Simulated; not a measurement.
GaP (zinc blende, F-43m) under volume change, HSE06 in a plane-wave PAW code, scaled uniformly.

```csv
V (Å³/atom),E − E(relaxed) (meV/atom),P (GPa),gap on the k-mesh (eV)
18.565,53.6,10.15,2.09
19.177,22.5,6.22,2.16
19.789,5.3,2.86,2.22
20.401,0.0,0.01,2.27
21.013,[?],[?],[?]
21.625,18.1,-4.50,2.20
22.237,[?],[?],[?]
```

Question: What belongs in the gaps?

Answer: 
- 21.013, E − E(relaxed) (meV/atom): 4.7
- 21.013, P (GPa): -2.43
- 21.013, gap on the k-mesh (eV): 2.32
- 22.237, E − E(relaxed) (meV/atom): 38.7
- 22.237, P (GPa): -6.26
- 22.237, gap on the k-mesh (eV): 1.95

Question: What does a third-order Birch–Murnaghan fit give for V₀, B₀ and B′?

Answer: V₀ = 20.40 Å³/atom, B₀ = 87.7 GPa, B′ = 4.3.

The cell was relaxed with HSE06 under the symmetry of its start. Spin–orbit coupling is left out wherever it is not named.

Potentials: the later of the program's two PAW sets.
